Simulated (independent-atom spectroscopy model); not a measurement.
Model calculation of the angle-resolved photoelectron peak ratio of a uniform film on a substrate, with effective attenuation lengths from TPP-2M inelastic mean free paths (nominal band gaps) corrected for elastic scattering by the single-scattering albedo, Dirac-Hartree-Slater cross sections, magic-angle geometry in the dipole approximation. Angles are from the surface normal. Film BN (2 g/cm³) on GaAs (5.32 g/cm³), photon energy 1486.7 eV, peaks N 1s (film) and Ga 2p3/2 (substrate).

Attenuation lengths: 2.87 nm for the film peak in the film, 1.19 nm for the substrate peak in the film and 0.826 nm in the substrate.

Task: The model is R = R∞·[1 − exp(−d/(L_f cos θ))]/exp(−d/(L_s cos θ)), with L_f and L_s the lengths of the film and substrate peaks in the film, and R∞ = 0.6417 the ratio of the two bulk signals. How thick is the film?

```
emission angle (°)  film/substrate ratio
                 0                  6.38
                10                  6.71
                20                  7.84
                30                  10.4
                40                  16.6
                45                  23.0
                50                  34.9
                55                  60.3
```

Result: d = 3.2 nm. At normal emission 1 − exp(−d/L_f) = 0.672 and exp(−d/L_s) = 0.0676, which gives R ≈ 6.38.
